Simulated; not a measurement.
Task: Each is relaxed and computed with DFT-PBE with PAW potentials. Which alone has a direct gap?
(A) BaTiO3, P4mm (Ba on 1b, Ti on 1a, O on 2c, O on 1a)
(B) Al2O3, corundum
(C) NiO, nearly rock salt
(D) Ga2O3, corundum

Result: B, Al2O3, corundum. Al2O3: gap 5.86 eV (direct); Ga2O3: gap 2.40 eV (indirect); NiO: gap 0.94 eV (indirect); BaTiO3: gap 1.85 eV (indirect). Spin orders computed, not proven ground states: NiO, nearly rock salt antiferromagnetic. All cells were relaxed under the symmetry of their starts (and spin orders); stability against distortions was not tested throughout. Rows with no word on spin ran without spin polarisation. No Hubbard U is applied. Spin–orbit coupling is left out wherever it is not named.

Potentials: the earlier of the program's two PAW sets.
